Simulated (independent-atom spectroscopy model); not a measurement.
# X-ray reflectivity of HfN / Si

Model calculation of the specular X-ray reflectivity by Parratt recursion with Névot-Croce roughness and Henke factors; no beam divergence or background; θ is the grazing angle of incidence, not 2θ. Photon energy 8047.8 eV; layers from the top.

```csv
layer,density (g/cm³),thickness (nm),roughness of its top (nm)
HfN,11.87,2.7,0.17
Si,2.33,substrate,0.32
```

| θ (°) | log₁₀ R |
| --- | --- |
| 0.1 | -0.02 |
| 0.15 | -0.03 |
| 0.2 | -0.05 |
| 0.25 | -0.32 |
| 0.3 | -0.53 |
| 0.35 | -0.68 |
| 0.4 | -0.82 |
| 0.45 | -0.94 |
| 0.5 | -1.06 |
| 0.55 | -1.17 |
| 0.6 | -1.28 |
| 0.65 | -1.39 |
| 0.7 | -1.49 |
| 0.75 | -1.60 |
| 0.8 | -1.70 |
| 0.85 | -1.81 |
| 0.9 | -1.91 |
| 0.95 | -2.02 |
| 1 | -2.14 |
| 1.05 | -2.25 |
| 1.1 | -2.38 |
| 1.15 | -2.50 |
| 1.2 | -2.64 |
| 1.25 | -2.78 |
| 1.3 | -2.93 |
| 1.35 | -3.09 |
| 1.4 | -3.27 |
| 1.45 | -3.46 |
| 1.5 | -3.67 |
| 1.55 | -3.89 |
| 1.6 | -4.11 |
| 1.65 | -4.30 |
| 1.7 | -4.40 |
| 1.75 | -4.38 |
| 1.8 | -4.29 |
| 1.85 | -4.19 |
| 1.9 | -4.10 |
| 1.95 | -4.03 |
| 2 | -3.97 |
| 2.05 | -3.94 |
| 2.1 | -3.91 |
| 2.15 | -3.90 |
| 2.2 | -3.89 |
| 2.25 | -3.90 |
| 2.3 | -3.92 |
| 2.35 | -3.94 |
| 2.4 | -3.97 |
| 2.45 | -4.01 |
| 2.5 | -4.05 |
| 2.55 | -4.10 |
| 2.6 | -4.16 |
| 2.65 | -4.22 |
| 2.7 | -4.29 |
| 2.75 | -4.37 |
| 2.8 | -4.45 |
| 2.85 | -4.54 |
| 2.9 | -4.64 |
| 2.95 | -4.74 |
| 3 | -4.84 |
| 3.05 | -4.95 |

The reflectivity stays below one half from 0.25° on. Away from its ends the grid shows 1 minimum deeper than 0.02 in log₁₀ R, and log₁₀ R is -4.9 at 3.05°.
